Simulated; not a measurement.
P₂O₅ and its competing phases

Theory: DFT PBE, scalar-relativistic, plane waves, PAW. All cells share a 420 eV cutoff and Γ-centred k meshes spaced at most about 0.3 Å⁻¹ (2π included). No spin polarisation.

The zero of energy is the elements' standard structures at the same level (O₂ as a molecule); no fitted shifts are applied. The references include black phosphorus.

These are static total energies at zero pressure. The reference form of P is held partly by dispersion forces, which this level lacks.

The competitors are the elements and 2 reference phases of this chemical system (from databases or known types: P2O3, P2O5), relaxed at the same level; some compounds that the Crystallography Open Database lists (P2O9, P4O7) aren't among them, so the margin is a lower bound.

The candidate was reached from: 5-connected net, bridging atoms on its edges, bridges bent, changed on relaxing.

```
CELL_PARAMETERS angstrom
-2.16368 2.16368 3.86402
2.16368 -2.16368 3.86402
2.16368 2.16368 -3.86402
ATOMIC_POSITIONS crystal
P 0.29432 0.29432 0.00000
P 0.70568 0.70568 0.00000
O 0.97298 0.39010 0.00000
O 0.02702 0.02702 0.41711
O 0.60990 0.60990 0.58289
O 0.39010 0.97298 0.00000
O 0.50000 0.50000 0.00000
```

Question: Is it stable, and against what?

Answer: Not the lowest form: another structure of the same formula lies lower. Its formation energy is -1.712 eV/atom. The lowest competing phase at this composition is this:

```
phase    space group  source  share of atoms  ΔE_f (eV/atom)
 P2O5  Fdd2 (No. 43)     COD          1.0000          -1.931
```

The candidate lies 0.22 eV/atom above this phase. Its margin to the true hull is at least that. The candidate matches no cell in the subsets of the Crystallography Open Database and the Materials Project at hand. A phase this far over the hull is unlikely to be made. Shaken at random and relaxed again it fell by 85 meV/atom, so it probably isn't a firm minimum.
